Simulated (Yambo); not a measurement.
Yambo run on Ag2HgS2 (space group P2_1/c, No. 14). The wavefunctions are PBEsol (Quantum ESPRESSO, PseudoDojo norm-conserving, 82 Ry, scalar-relativistic) ones on a 4×1×2 mesh (70 occupied bands); a = 4.1981 Å, b = 7.9802 Å, c = 6.8231 Å, α = γ = 90.00°, β = 110.24°.

Yambo input:

```
rim_cut
gw0
dyson
el_el_corr
HF_and_locXC
ppa
em1d
RandQpts= 1000000
RandGvec= 1 Ry
EXXRLvcs= 82 Ry
VXCRLvcs= 328 Ry
Chimod= "HARTREE"
% BndsRnXp
 25 | 264 |
%
NGsBlkXp= 6 Ry
% LongDrXp
 1.0 | 1.0 | 1.0 |
%
PPAPntXp= 27.2114 eV
% GbndRnge
 1 | 128 |
%
GTermKind= "none"
DysSolver= "n"
ExtendOut
% QPkrange
 1 | 1 | 70 | 71 |
%
```

k points by index: 1 = Γ.

Resulting energies as the program prints them:

```
#    K-point    Band    Eo [eV]    E [eV]    E-Eo [eV]    Vxc [eV]    Vnlxc [eV]    Sc|Eo [eV]    Sc|E [eV]    dSc/dw|Eo [eV]    Re(Z)    Im(Z)
#
    1    70    0.000000    0.335745    0.335745    -16.94462    -19.96159    3.445110    3.352717    -7.490585    0.784142    -0.001480
    1    71    0.346243    1.182229    0.835986    -14.94312    -12.20237    -1.695776    -1.904763    -6.801990    0.800018    -0.001359
```
(The two width columns are left out.) Convergence of these settings isn't established.

Spin-orbit coupling is not included.

Geometry of the Materials Project entry, not relaxed at this level.
